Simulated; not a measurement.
Here is an unrelaxed guess for NdSbO₄.

```
Nd Sb O
1.0
     0.00000    3.49110    3.49110
     3.49110    0.00000    3.49110
     3.49110    3.49110    0.00000
Nd Sb O
1 1 4
Direct
  0.00000 0.00000 0.00000
  0.75000 0.75000 0.75000
  0.87414 0.37529 0.37529
  0.37529 0.37529 0.37529
  0.37529 0.87414 0.37529
  0.37529 0.37529 0.87414
```

Computed with DFT PBE, scalar-relativistic, plane waves, PAW, and for the lanthanide a 4f-in-core norm-conserving potential. Cutoff 660 eV; k points 4×4×4 on the computed 6-atom cell (Γ-centred); Gaussian smearing, width 0.10 eV; no spin polarisation.

The zero of energy is the elements' standard structures at the same level (O₂ as a molecule); no fitted shifts are applied.

Problem. Estimate its pressure, forces and energy as it stands.

Solution. The pressure is -7.4 GPa (it wants to contract), the largest force is 0.21 eV/Å, and the energy is +0.16 eV/atom against the elements. The shortest distance is 2.46 Å.

Problem. How much does it gain on relaxing, and where does it end?

Solution. Relaxing gains under 0.1 eV/atom (the start's value is from the coarse mesh, so the gain is rough) in 9 ionic steps and ends at +0.13 eV/atom on the finer mesh. The symmetry stays F-43m (No. 216). The volume per atom shrinks by 7.4 %, from 14.2 to 13.1 Å³. The shortest distance goes from 2.46 Å (O–O) to 2.38 Å (O–O). Conventional cell: a = 6.804 Å. Nd has 12 O at 2.82 Å and 4 Sb at 2.95 Å; around Sb lie 12 O at 2.82 Å and 4 Nd at 2.95 Å; around O lie 6 O at 2.38–2.43 Å, 3 Nd at 2.82 Å and 3 Sb at 2.82 Å.

The last run used a 10×10×10 mesh for its 6-atom cell and Gaussian smearing of 0.10 eV. These runs have no spin–orbit coupling, which can matter for Sb. The relaxation can't lower the symmetry of the start. A structure relaxed within its symmetry needn't be a true minimum. Another cell of NdSbO4 relaxed alike, in P4/mmm, lies 2.04 eV/atom lower, so this cell isn't the stable form at this level.

The lanthanide is trivalent by construction, without f bands, f moments or other valences. The reference runs of the other elements, and any phases without the lanthanide, used 420 eV, which shifts energies against them by under 10 meV/atom. The lanthanide's reference is the lowest of its hcp, dhcp and fcc cells.

Wall times with 6 atoms in the input, where recorded: PBE single point, 4.9 s; PBE cell relaxation (3 runs), 20 s to 2.4 min each. They ran on one thread of Intel Xeon at 2.7 GHz. Launch command: `dft run input.yaml --threads 1 --pin off --max-ram 2560MiB --backend cpu --events-out ev --progress --plain --runs-dir out`. This isn't a like-for-like benchmark. The hosts were shared, so the times are rough. The program was a development build.
